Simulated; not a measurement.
GaN:
```cif
data_Ga2N2
_chemical_formula_sum 'Ga2 N2'
_space_group_name_H-M_alt 'P63mc'
_space_group_IT_number 186
_space_group_name_Hall 'P 6c -2c'
_cell_length_a 3.18286
_cell_length_b 3.18286
_cell_length_c 5.18543
_cell_angle_alpha 90.000
_cell_angle_beta 90.000
_cell_angle_gamma 120.000
loop_
_atom_site_label
_atom_site_type_symbol
_atom_site_symmetry_multiplicity
_atom_site_Wyckoff_symbol
_atom_site_fract_x
_atom_site_fract_y
_atom_site_fract_z
_atom_site_occupancy
Ga1 Ga 2 b 0.66667 0.33333 0.49918 1
N1 N 2 b 0.33333 0.66667 0.37582 1
```

Relaxed with PBEsol.

Question: Give the optical modes at the zone centre with their infrared activity from DFPT, plane-wave PAW PBEsol.

Answer: Transverse frequencies, without the LO–TO term; a row sums one degenerate level.

```
ω (cm⁻¹)  degeneracy  IR ((D/Å)²/amu)     activity  symmetry
--------  ----------  ---------------  -----------  --------
136                2             0.00  IR-inactive        E2
327                1             0.00  IR-inactive        B1
521                1            29.93           IR        A1
544                2            53.87           IR        E1
553                2             0.00  IR-inactive        E2
677                1             0.00  IR-inactive        B1
```

Question: How high does the top mode go among those that the LO–TO term moves?

Answer: 716 cm⁻¹ for q along x, 716 cm⁻¹ for q along y, 711 cm⁻¹ for q along z.

Space group P6_3mc (wurtzite). The cell was relaxed with PBEsol under the symmetry of its start; phonons on a q-mesh show no instability.

Potentials: the earlier of the program's two PAW sets. The files were generated under PBE; for other functionals the program regenerates the frozen cores, and for LDA and PBEsol the local potential too.
